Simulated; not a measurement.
ISi:
```xyz
4
Lattice="4.0197 0.0000 0.0000 -2.0098 3.4811 0.0000 0.0000 0.0000 38.0000" Properties=species:S:1:pos:R:3 pbc="T T F"
Si     0.0000     2.3207    18.6574
Si     2.0098     1.1604    19.3426
I      0.0000     2.3207    16.1989
I      2.0098     1.1604    21.8011
```
The layer is periodic in x and y and isolated along z.

Relaxed with r²SCAN+D4. Special points in fractions of this cell's reciprocal vectors: Γ (0.000, 0.000, 0.000); M (0.500, 0.000, 0.000); K (0.333, 0.333, 0.000).

List the band energies nearest the valence-band maximum at these points for DFT-r²SCAN+D4 with spin–orbit coupling with PAW potentials.

In eV from the valence-band maximum; about four levels below and three above (degenerate sets whole), none deeper than 8.9 eV; points with the same levels are listed once.

```tsv
k	below	above
Γ	-0.55 -0.55 0.00 0.00	0.70 0.70 1.70 1.70
M	-1.77 -1.77 -1.00 -1.00	0.74 0.74 2.45 2.45
K	-2.53 -2.53 -2.32 -2.32	2.77 2.77 2.80 2.80
```

Space group P-3m1 (capped honeycomb (chair)-type). The layer was typed in or built on a layer type; whether it exists free-standing was not checked. The cell was relaxed with r²SCAN+D4 under the symmetry of its start; whether a distortion lowers the energy is not shown.

Potentials: the later of the program's two PAW sets.
